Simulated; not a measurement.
A starting guess for Be2Sn:

```yaml
crystal:
  lattice:
    - [0.00000, 3.04083, 3.04083]
    - [3.04083, 0.00000, 3.04083]
    - [3.04083, 3.04083, 0.00000]
  atoms:
    - { symbol: Sn, position: [0.00000, 0.00000, 0.00000] }
    - { symbol: Be, position: [0.25000, 0.25000, 0.25000] }
    - { symbol: Be, position: [0.75000, 0.75000, 0.75000] }
```

Task: What pressure does the unnamed program at the PBE level (PAW) find here?

Result: -7.5 GPa.

Task: Cell and atoms are relaxed under the start's symmetry. What changes?

Result: The volume shrinks by 12.6 % and the energy changes by -62 meV/atom; space group Fm-3m. Structure at the end of this first relaxation, on a coarse k-mesh:
```yaml
crystal:
  lattice:
    - [0.00000, 2.90692, 2.90692]
    - [2.90692, 0.00000, 2.90692]
    - [2.90692, 2.90692, 0.00000]
  atoms:
    - { symbol: Sn, position: [0.00000, 0.00000, 0.00000] }
    - { symbol: Be, position: [0.25000, 0.25000, 0.25000] }
    - { symbol: Be, position: [0.75000, 0.75000, 0.75000] }
```

A made-up cell: these elements were put on the sites of a structure type; neither database checked (COD, Materials Project) lists it. Its standing as an ambient phase is unchecked. The cell was relaxed with PBE under the symmetry of its start; whether a distortion lowers the energy is not shown. Scalar-relativistic: spin–orbit coupling is off unless named, which matters more the heavier the elements.

Potentials: the earlier of the program's two PAW sets.
